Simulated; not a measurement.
AlAs:
```
CELL_PARAMETERS angstrom
      0.00000     2.83894     2.83894
      2.83894     0.00000     2.83894
      2.83894     2.83894     0.00000
ATOMIC_POSITIONS crystal
  As 0.75000 0.75000 0.75000
  Al 0.00000 0.00000 0.00000
```

Tensor components refer to the Cartesian frame of this cell.

**Question.** Give the proper piezoelectric stress tensor with relaxed ions from DFT-r²SCAN with PAW potentials.

**Answer.** In C/m², rows x, y, z, Voigt columns; mesh uncertainty up to 0.01.
```
0.00  0.00  0.00  0.07  0.00  0.00
0.00  0.00  0.00  0.00  0.07  0.00
0.00  0.00  0.00  0.00  0.00  0.07
```

The elastic tensor of the same run (GPa):

```
      1     2     3     4     5     6
-  ----  ----  ----  ----  ----  ----
1   117  55.5  55.5   0.0   0.0   0.0
2  55.5   117  55.5   0.0   0.0   0.0
3  55.5  55.5   117   0.0   0.0   0.0
4   0.0   0.0   0.0  58.2   0.0   0.0
5   0.0   0.0   0.0   0.0  58.2   0.0
6   0.0   0.0   0.0   0.0   0.0  58.2
```

**Question.** Convert to strain constants d = e·S.

**Answer.** In pC/N:
```
0.0  0.0  0.0  1.2  0.0  0.0
0.0  0.0  0.0  0.0  1.2  0.0
0.0  0.0  0.0  0.0  0.0  1.2
```

Space group F-43m (zinc blende). Symmetry was held in the r²SCAN relaxation; phonons on a q-mesh show no instability.

Potentials: the later of the program's two PAW sets.
